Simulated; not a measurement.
La2O3:
```yaml
crystal:
  lattice:
    - [3.88272, 0.00000, 0.00000]
    - [-1.94136, 3.36253, 0.00000]
    - [0.00000, 0.00000, 5.95069]
  atoms:
    - { symbol: La, position: [0.33333, 0.66667, 0.24398] }
    - { symbol: La, position: [0.66667, 0.33333, 0.75602] }
    - { symbol: O, position: [0.00000, 0.00000, 0.00000] }
    - { symbol: O, position: [0.33333, 0.66667, 0.64659] }
    - { symbol: O, position: [0.66667, 0.33333, 0.35341] }
```

Tensor components refer to the Cartesian frame of this cell.

Q: Give the high-frequency dielectric tensor and the Born effective charge tensors of the independent atoms from DFPT, DFT-LDA with PAW potentials.

A: 
ε∞:
```
4.92  0.00  0.00
0.00  4.92  0.00
0.00  0.00  4.88
```
Z* of atom 1 (La), rows: field, columns: displacement, in e:
```
4.23  0.00  0.00
0.00  4.23  0.00
0.00  0.00  3.87
```
Z* of atom 3 (O), rows: field, columns: displacement, in e:
```
-2.74   0.00   0.00
 0.00  -2.74   0.00
 0.00   0.00  -2.57
```
Z* of atom 4 (O), rows: field, columns: displacement, in e:
```
-2.85   0.00   0.00
 0.00  -2.85   0.00
 0.00   0.00  -2.59
```

Born charges measure polarisation by displacement and can exceed static charges by far.

Space group P-3m1 (La2O3 or Ni2Al3 type). The cell was relaxed with LDA under the symmetry of its start; phonons on a q-mesh show no instability. Scalar-relativistic: spin–orbit coupling is off unless named, which matters more the heavier the elements.

Potentials: the later of the program's two PAW sets.
